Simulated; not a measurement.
One crystal and one scan (energy against volume) at two levels, PBE-D3(BJ) (plane waves to 420 eV, PAW, scalar-relativistic) and r2SCAN+rVV10 (plane waves to 500 eV, PAW, scalar-relativistic), each from its own relaxed cell and on its own mesh.

The crystal is hypothetical CeO2 (CdI2 type); the cell is scaled evenly about its relaxed volume V₀.

Energies are smeared free energies. CeO2 is run without spin polarisation. CeO2 was placed on the CdI2 prototype; in this space group it isn't among the measured cells at hand, so it is a hypothetical phase, unless it forms under other conditions; the measured ambient cells at hand have space group No. 225. CeO2 was relaxed with its symmetry unable to fall. The PAW data are the program's earlier set. The filling of the f shell was not checked against other fillings, so treat energies with care. With the shape held, the modulus is that of even scaling; a crystal free to change shape is softer. Both scans cover V/V₀ from 0.940 to 1.060.

```tsv
quantity	run 1	run 2
Lattice constant a (Å)	3.602	3.595
Lattice constant c (Å)	4.523	4.407
Relaxed volume (Å³/atom)	16.94	16.44
Band gap of the relaxed cell, no spin-orbit coupling (eV)	2.23	2.48
Pressure at the smallest volume (GPa)	6.04	6.70
Energy cost of the largest compression (meV/atom)	18.3	19.6
Energy cost of the largest expansion (meV/atom)	15.2	16.3
Bulk modulus at fixed cell shape B₀ (third-order Birch-Murnaghan fit) (GPa)	87.3	96.5
Pressure for 5 % compression (fit) (GPa)	4.9	5.4
```

**Question.** Which run is which level?

**Answer.** Run 1 is PBE-D3(BJ), run 2 is r2SCAN+rVV10. PBE-D3(BJ) gives the higher value for: lattice constant c; relaxed volume. PBE-D3(BJ) gives the lower value for: band gap of the relaxed cell, no spin-orbit coupling; pressure at the smallest volume; energy cost of the largest compression; energy cost of the largest expansion; bulk modulus at fixed cell shape B₀; pressure for 5 % compression. They agree on: lattice constant a (within 0.2 %). Neither level is exact: the differences show how much the result hangs on the functional.

(Under strain, the slope of the energy per volume gives the stress and its curvature an elastic modulus.)
